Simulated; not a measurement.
BeO:
```cif
data_Be2O2
_chemical_formula_sum 'Be2 O2'
_space_group_name_H-M_alt 'P63mc'
_space_group_IT_number 186
_space_group_name_Hall 'P 6c -2c'
_cell_length_a 2.68569
_cell_length_b 2.68569
_cell_length_c 4.35942
_cell_angle_alpha 90.000
_cell_angle_beta 90.000
_cell_angle_gamma 120.000
loop_
_atom_site_label
_atom_site_type_symbol
_atom_site_symmetry_multiplicity
_atom_site_Wyckoff_symbol
_atom_site_fract_x
_atom_site_fract_y
_atom_site_fract_z
_atom_site_occupancy
Be1 Be 2 b 0.66667 0.33333 0.00007 1
O1 O 2 b 0.66667 0.33333 0.37793 1
```

This is the HSE06-relaxed structure.

### Question
All from HSE06 in a plane-wave PAW code, unless another level is named. Predict the band gap.

### Answer
9.64 eV (direct).

### Question
What about the valence-band maximum?

### Answer
at Γ.

Space group P6_3mc (wurtzite). The HSE06 relaxation kept the symmetry of its start. The hybrid was solved on a 9×9×5 mesh and along the band path; its band edges are the extreme levels among these.

Potentials: the later of the program's two PAW sets.
